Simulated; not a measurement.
A: TiBe₁₂ (space group I4/mmm), a = b = 7.2986 Å, c = 4.1269 Å, α = β = γ = 90.00°
B: Y5Ge3 (space group P6_3/mcm), a = b = 8.4210 Å, c = 6.3356 Å, α = β = 90.00°, γ = 120.00°
C: TaN (space group P6/mmm), a = 5.202 Å, b = 5.202 Å, c = 2.906 Å, α = 90.00°, β = 90.00°, γ = 120.00°
D: TiCdO3 (space group R-3), a = b = 5.231 Å, c = 14.803 Å, α = β = 90.00°, γ = 120.00°

Scan: energy against volume (even scaling of the relaxed cell, symmetry kept). All come from one method, each on a k mesh of its own. All were relaxed with their symmetry unable to fall. Spin-orbit coupling is left out. TaN is run without spin polarisation. This P6/mmm cell of TaN is an idealised, higher-symmetry version of the ambient phase, whose measured cells have space group No. 189; symmetry holds the nitrogen atoms at sites that they leave in the real crystal. This structure of TiBe12 comes from the Materials Project and wasn't matched to a measured cell, so whether it has been observed is unchecked. This structure of Y5Ge3 comes from the Materials Project and wasn't matched to a measured cell, so whether it has been observed is unchecked. TiBe12 is run without spin polarisation. TiCdO3 is run without spin polarisation. Y5Ge3 is run without spin polarisation.

Put the candidates in order of bulk modulus at fixed cell shape (fitted), lowest first, for PBEsol (plane waves to 420 eV, PAW, scalar-relativistic).

B (76.9 GPa), A (129 GPa), D (168 GPa), C (321 GPa)

(Under strain, the slope of the energy per volume gives the stress and its curvature an elastic modulus.)
